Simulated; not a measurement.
A starting guess for SiB6:

```
CELL_PARAMETERS angstrom
      3.03453     1.75199     4.00169
     -3.03453     1.75199     4.00169
      0.00000    -3.50397     4.00169
ATOMIC_POSITIONS crystal
  B  0.18405 0.71733 0.18405
  B  0.81595 0.28267 0.81595
  B  0.18405 0.18405 0.71733
  B  0.81595 0.81595 0.28267
  B  0.71733 0.18405 0.18405
  B  0.28267 0.81595 0.81595
  B  0.01282 0.32656 0.01282
  B  0.98718 0.67344 0.98718
  B  0.01282 0.01282 0.32656
  B  0.98718 0.98718 0.67344
  B  0.32656 0.01282 0.01282
  B  0.67344 0.98718 0.98718
  Si 0.40526 0.40526 0.40526
  Si 0.59474 0.59474 0.59474
```

Question: What pressure and largest force component does r²SCAN in a plane-wave PAW code find here?

Answer: 1.9 GPa and 1.38 eV/Å.

Question: Cell and atoms are relaxed under the start's symmetry. What changes?

Answer: The volume grows by 1.4 % and the energy changes by -18 meV/atom; space group R-3m. Structure at the end of this first relaxation, on a coarse k-mesh:
```
CELL_PARAMETERS angstrom
      3.03955     1.75488     4.04326
     -3.03955     1.75488     4.04326
      0.00000    -3.50977     4.04326
ATOMIC_POSITIONS crystal
  B  0.17715 0.72484 0.17715
  B  0.82285 0.27516 0.82285
  B  0.17715 0.17715 0.72484
  B  0.82285 0.82285 0.27516
  B  0.72484 0.17715 0.17715
  B  0.27516 0.82285 0.82285
  B  0.01359 0.32773 0.01359
  B  0.98641 0.67227 0.98641
  B  0.01359 0.01359 0.32773
  B  0.98641 0.98641 0.67227
  B  0.32773 0.01359 0.01359
  B  0.67227 0.98641 0.98641
  Si 0.40475 0.40475 0.40475
  Si 0.59525 0.59525 0.59525
```

The start of the workflow was typed in or built on a structure type; neither database checked (COD, Materials Project) lists it. COD files the formula under space group No. 221. Whether it is the stable phase at ambient conditions was not checked. Symmetry was held in the r²SCAN relaxation; whether a distortion lowers the energy is not shown.

Potentials: the earlier of the program's two PAW sets. The files were generated under PBE; for other functionals the program regenerates the frozen cores, and for LDA and PBEsol the local potential too.
